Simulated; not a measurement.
**Ta₃W: a bulk modulus from differences**

It was reached by relaxing an invented guess, and it needn't be the stable form of this composition.

The calculation used an electronic-structure code, DFT PBE, scalar-relativistic, plane waves, PAW. Cutoff 420 eV, Γ-centred 18×18×18 mesh (4-atom cell), Gaussian smearing of 0.10 eV, no spin polarisation.

```
CELL_PARAMETERS angstrom
4.62989 2.67307 0.94930
-4.62989 2.67307 0.94930
0.00000 -5.34614 0.94930
ATOMIC_POSITIONS crystal
Ta 0.50000 0.00000 0.50000
Ta 0.50000 0.50000 0.00000
Ta 0.00000 0.50000 0.50000
W 0.00000 0.00000 0.00000
```

The cell was set to several volumes, with shape and atoms relaxed at each where symmetry leaves them free. Pressure is positive in compression, and energies count from the lowest row. No row has a gap on its mesh.

```
row  V (Å³/atom)  P (GPa)  ΔE (meV/atom)
  1       15.508    35.67          211.6
  2       16.037        ?              ?
  3       16.565    15.19           47.4
  4       17.094     7.03           11.2
  5       17.623    -0.02            0.0
  6       18.152    -6.10           10.5
  7       18.680   -11.36           39.6
  8       19.385   -17.28          103.1
```

Task: Find B = −V·ΔP/ΔV from rows 4 and 6 and from rows 1 and 3, and from the two its slope B′ and its value B0 at zero pressure.

Result: Rows 4 and 6 give −(17.094 + 18.152)/2 × (-6.10 − (7.03))/(18.152 − 17.094) = 218.7 GPa at a mean pressure of 0.47 GPa. Rows 1 and 3 give −(15.508 + 16.565)/2 × (15.19 − (35.67))/(16.565 − 15.508) = 310.7 GPa at a mean pressure of 25.43 GPa. So B′ = (310.7 − 218.7)/(25.43 − (0.47)) = 3.69 and B0 = 218.7 − 3.69 × (0.47) = 217.0 GPa. A third-order Birch–Murnaghan fit to all the energies gives B0 = 218.1 GPa and B′ = 3.9.

Task: Estimate the pressure and energy of row 2.

Result: From row 5, V0 = 17.623 × (1 + (-0.02)/217.0) = 17.621 Å³/atom. Murnaghan's form P = (B0/B′)·[(V0/V)^B′ − 1] gives (217.0/3.69) × [(17.621/16.037)^3.69 − 1] = 24.44 GPa; the computed pressure is 24.66 GPa, so the estimate is off by -0.22 GPa. The work of compression from row 3, with the mean of the two pressures, gives ΔE = 47.4 + (24.44 + 15.19)/2 × (16.565 − 16.037)/160.2 × 1000 = 112.7 meV/atom (1 eV/Å³ = 160.2 GPa); the computed value is 112.7 meV/atom.

These runs have no spin–orbit coupling, which can matter for Ta and W. All volumes keep the k mesh of the relaxed cell. This cell was reached by moving the atoms of another relaxed cell at random and relaxing again, last within the group found; it had no such test of its own.

Wall-clock times with 4 atoms in the input, where recorded: PBE fixed-volume relaxation (7 runs), 36 to 58 s each; PBE cell relaxation, 85 s. They ran on one thread of AMD EPYC 9R45 (Zen 5). Launch command: `dft run input.yaml --threads 1 --pin off --max-ram 2560MiB --backend cpu --events-out ev --progress --plain --runs-dir out`. Each time covers all that its run computed. The hosts were shared with other jobs. The program was a development build.
